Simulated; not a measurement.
In LDA (plane waves, PAW), BN in the hexagonal phase (P6_3mc; B on 2a, B on 2b, N on 2a, N on 2b) relaxes to a = 2.527 Å, c = 8.309 Å. B on 2a has 4 nearest neighbours from 1.55 Å (tetrahedral); B on 2b has 4 nearest neighbours from 1.55 Å (tetrahedral); N on 2a has 4 nearest neighbours from 1.55 Å (tetrahedral); N on 2b has 4 nearest neighbours from 1.55 Å (tetrahedral). Its formation energy from the elements is -1.52 eV/atom, with no fitted shifts.

The Kohn–Sham gap is 5.48 eV (indirect). The valence maximum lies at Γ and the conduction minimum at M (3 equivalent valleys). The electron mass is 0.36, 0.53, 0.78 mₑ (principal values).

The bulk modulus is 402 GPa. The relaxed-ion elastic constants in GPa are C11 = 978, C12 = 150, C13 = 74.6, C33 = 1060, C44 = 357. The elastic constants imply a Debye temperature near 1930 K. Perturbation theory gives ε∞ = 4.56 (xx = yy), 4.66 (zz). Letting the ions move raises it to ε0 = 6.62 (xx = yy), 6.90 (zz). Born charges are B +1.84 to +1.88, N -1.86 e. The phonon dispersion is stable (no imaginary branch). Without the LO–TO term the highest mode at Γ lies at 156.1 meV.

The cell is a constructed one: a structure type filled with these elements. Its sites differ from those of the usual phase in this space group: another stacking or structure type. Symmetry was held in the LDA relaxation. The references are the lowest solids computed at this level, not always the standard phases (solids in place of the gases).

Potentials: the later of the program's two PAW sets.
